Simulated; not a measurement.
## Putting Zn into Zr2Se3S3

Method: DFT PBE+D3(BJ), scalar-relativistic, plane waves, PAW.

Cutoff 420 eV; k points 6×8×4 on the computed 8-atom cell (Γ-centred); Gaussian smearing, width 0.02 eV; no spin polarisation for the host; each changed cell takes a mesh and smearing chosen by its own gap and starts from the host's moments or customary ones, or runs without spin. Cells and atoms are relaxed to the nearest stationary point that keeps the symmetry of their start (forces under 0.02 to 0.04 eV/Å, stress under 0.1 to 0.2 GPa); energies are at zero smearing, without zero-point or thermal terms.

Relaxed host (gap on the mesh 0.33 eV):

```yaml
crystal:
  lattice:
    - [5.27522, 0.00000, -0.02913]
    - [0.00000, 3.67828, 0.00000]
    - [-1.06301, 0.00000, 9.15584]
  atoms:
    - { symbol: Zr, position: [0.71589, 0.50000, 0.33783] }
    - { symbol: Zr, position: [0.28251, 0.00000, 0.66484] }
    - { symbol: Se, position: [0.46431, 0.00000, 0.15320] }
    - { symbol: Se, position: [0.23739, 0.50000, 0.44373] }
    - { symbol: Se, position: [0.76039, 0.00000, 0.55945] }
    - { symbol: S, position: [0.12568, 0.50000, 0.83472] }
    - { symbol: S, position: [0.89355, 0.00000, 0.17896] }
    - { symbol: S, position: [0.52029, 0.50000, 0.82728] }
```

Cases: (1) 1 Zn in a 1×1×1 repeat of the cell, at (0.833 0.000 0.889) in fractions of that repeat, 2.49 Å from the nearest atom of the relaxed host.

The table gives the energy per Zn taken from Zn metal (negative: uptake is favourable), the mean voltage, the swelling and the final surroundings.

```csv
case,formula,energy per Zn (eV),mean voltage (V),ΔV (%),principal strains (%),nearest host atoms of the first Zn,gap (eV)
1,Zr2ZnSe3S3,-0.20,0.10,+2.0,+3.8 +0.1 -1.8,4 (SSe) from 2.32 Å,0
```

Each ion keeps what symmetry its start has, so a lower place off a symmetric site can be missed, above all for H.

Voltages count 2 electrons per Zn and hold for the ions inside the host, not for its break-up into other phases.

Relaxed structure of case 1:

```cif
data_structure
_symmetry_space_group_name_H-M 'Pm'
_symmetry_Int_Tables_number 6
_cell_length_a 5.3874
_cell_length_b 3.6112
_cell_length_c 9.4281
_cell_angle_alpha 90.000
_cell_angle_beta 98.994
_cell_angle_gamma 90.000
_cell_volume 181.17
loop_
_atom_site_label
_atom_site_type_symbol
_atom_site_symmetry_multiplicity
_atom_site_Wyckoff_symbol
_atom_site_fract_x
_atom_site_fract_y
_atom_site_fract_z
_atom_site_occupancy
Zr1 Zr 1 b 0.72655 0.50000 0.32281 1
Zr2 Zr 1 a 0.31257 0.00000 0.65933 1
Se1 Se 1 a 0.40974 0.00000 0.16905 1
Se2 Se 1 b 0.25546 0.50000 0.44144 1
Se3 Se 1 a 0.78504 0.00000 0.54161 1
S1 S 1 b 0.13573 0.50000 0.81117 1
S2 S 1 a 0.92896 0.00000 0.17266 1
S3 S 1 b 0.64517 0.50000 0.80511 1
Zn1 Zn 1 a 0.63411 0.00000 0.96572 1
```

In Zr2ZnSe3S3 a bond of the host changes by more than 0.6 Å or the volume by a third: the framework has rearranged or swollen or shrunk strongly, and the figure may no longer describe a topotactic step.

Cost: 2 runs of about 16 core-minutes in all, on Intel Xeon 6975P-C (Granite Rapids) (shared hosts).